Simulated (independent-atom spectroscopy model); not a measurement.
Simulated survey. Each area is atoms × Dirac-Hartree-Slater cross section × dipole angular factor (unpolarised light) × TPP-2M mean free path, with flat transmission and tabulated elemental binding energies, so there are no chemical shifts. The TPP-2M gap parameter is set to 0, which shortens the paths if the solid is an insulator. At this photon energy non-dipole terms are ignored and TPP-2M is extrapolated. Listed are full shells bound by more than 14 eV, with kinetic energy above 150 eV and area above 1 % of the strongest (a doublet is listed only if both partners pass the cuts on binding and kinetic energy, and then whole if its stronger partner passes 1 %); Auger lines and the 2s levels of N, O and F are left out, and shallow levels are bands in real solids. Conditions: photon energy 2984.3 eV, 60° between source and analyser; density 6.248 g/cm³.

Q: Which composition gives this spectrum?

| binding energy (eV) | relative intensity |
| --- | --- |
| 16.8 | 3.6 |
| 18.7 | 2.6 |
| 19.3 | 2.0 |
| 20.1 | 3.1 |
| 21.6 | 1.7 |
| 34.3 | 2.1 |
| 38.9 | 2.5 |
| 100.0 | 10.7 |
| 102.5 | 17.7 |
| 103.5 | 5.7 |
| 105.3 | 12.6 |
| 134.2 | 8.1 |
| 136.0 | 5.7 |
| 159.5 | 9.0 |
| 196.0 | 22.4 |
| 205.8 | 11.7 |
| 270.0 | 25.5 |
| 274.7 | 10.5 |
| 280.3 | 13.5 |
| 358.7 | 15.3 |
| 532.0 | 44.6 |
| 836.0 | 86.3 |
| 853.0 | 60.8 |
| 1116.4 | 67.3 |
| 1128.0 | 76.9 |
| 1143.2 | 35.2 |
| 1209.0 | 38.2 |
| 1299.0 | 37.7 |
| 1362.0 | 27.3 |
| 1940.0 | 100.0 |
| 2007.0 | 50.6 |
| 2216.0 | 30.8 |

In this model the signal per atom, relative to the largest, is 0.863 for the peak at 836.0, 0.673 for the peak at 1116.4, 1.00 for the peak at 1940.0, 0.111 for the peak at 532.0.

A. Sr₂La₂GaO₅
B. SrLaGa₃O₇
C. SrLaGaO₄
D. Sr₂LaGaO₅

A: C. Assignments: 16.8 La 5p3/2, 18.7 Ga 3d, 19.3 La 5p1/2, 20.1 Sr 4p3/2, 21.6 Sr 4p1/2, 34.3 La 5s, 38.9 Sr 4s, 100.0 Ga 3p3/2, 102.5 La 4d5/2, 103.5 Ga 3p1/2, 105.3 La 4d3/2, 134.2 Sr 3d5/2, 136.0 Sr 3d3/2, 159.5 Ga 3s, 196.0 La 4p3/2, 205.8 La 4p1/2, 270.0 Sr 3p3/2, 274.7 La 4s, 280.3 Sr 3p1/2, 358.7 Sr 3s, 532.0 O 1s, 836.0 La 3d5/2, 853.0 La 3d3/2, 1116.4 Ga 2p3/2, 1128.0 La 3p3/2, 1143.2 Ga 2p1/2, 1209.0 La 3p1/2, 1299.0 Ga 2s, 1362.0 La 3s, 1940.0 Sr 2p3/2, 2007.0 Sr 2p1/2, 2216.0 Sr 2s. Intensity over signal per atom gives La 86.3/0.863 ≈ 100, Ga 67.3/0.673 ≈ 100, Sr 100.0/1.00 ≈ 100, O 44.6/0.111 ≈ 400, in the ratio 1 : 1 : 1 : 4.
